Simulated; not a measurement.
Ga$_{2}$OS$_{2}$:
```xyz
5
Lattice="3.4097 0.0000 0.0000 -1.7048 2.9529 0.0000 0.0000 0.0000 38.0000" Properties=species:S:1:pos:R:3 pbc="T T F"
O      0.0000     1.9686    16.1974
Ga     1.7048     0.9843    16.7112
S      1.7048     0.9843    18.9781
Ga     0.0000     0.0000    20.5324
S      0.0000     1.9686    21.8026
```
The layer is periodic in x and y and isolated along z.

Relaxed with PBE. Special points in fractions of this cell's reciprocal vectors: Γ (0.000, 0.000, 0.000); M (0.500, 0.000, 0.000); K (0.333, 0.333, 0.000).

**Question.** List the band energies nearest the Fermi level at these points for plane-wave PAW PBE.

**Answer.** In eV from the Fermi level; about four levels below and three above (degenerate sets whole), none deeper than 8.9 eV; … stands for higher levels left out; points with the same levels are listed once.

```json
[
 {"k": "Γ", "below": "-0.23 -0.23 -0.01 -0.01", "above": "3.62 4.26 …"},
 {"k": "M", "below": "-2.97 -2.16 -1.42 -0.45", "above": "1.33 2.47 3.82"},
 {"k": "K", "below": "-3.57 -3.24 -2.28 -1.05", "above": "2.43 3.23 …"}
]
```

Space group P3m1 (polar In2Se3 (zinc-blende-like, planes O-Ga-S-Ga-S)-type). The layer was typed in or built on a layer type; whether it exists free-standing was not checked. Symmetry was held in the PBE relaxation; its stability against distortions is not shown here. Scalar-relativistic: spin–orbit coupling is off unless named, which matters more the heavier the elements.

Potentials: the later of the program's two PAW sets.
